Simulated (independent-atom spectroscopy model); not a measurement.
**Angle-resolved photoemission from 1.7 nm WO₃ on SiC**

Simulated: angle-resolved photoelectron peak ratio of a uniform film on a substrate, with effective attenuation lengths from TPP-2M inelastic mean free paths (nominal band gaps) corrected for elastic scattering by the single-scattering albedo, Dirac-Hartree-Slater cross sections, magic-angle geometry in the dipole approximation. Angles are from the surface normal. Film WO₃ (7.09 g/cm³) on SiC (3.21 g/cm³), photon energy 1486.7 eV, peaks W 4d5/2 (film) and C 1s (substrate).

Attenuation lengths: 1.77 nm for the film peak in the film, 1.72 nm for the substrate peak in the film and 2.32 nm in the substrate.

The ratio is R = R∞·[1 − exp(−d/(L_f cos θ))]/exp(−d/(L_s cos θ)), with L_f and L_s the first two lengths and R∞ = 2.834 the ratio of the bulk signals, which holds the third.

```
emission angle (°)  film/substrate ratio
                 0                  4.69
                10                  4.81
                20                  5.18
                30                  5.93
                40                  7.34
                45                  8.50
                50                  10.2
                55                  12.9
```
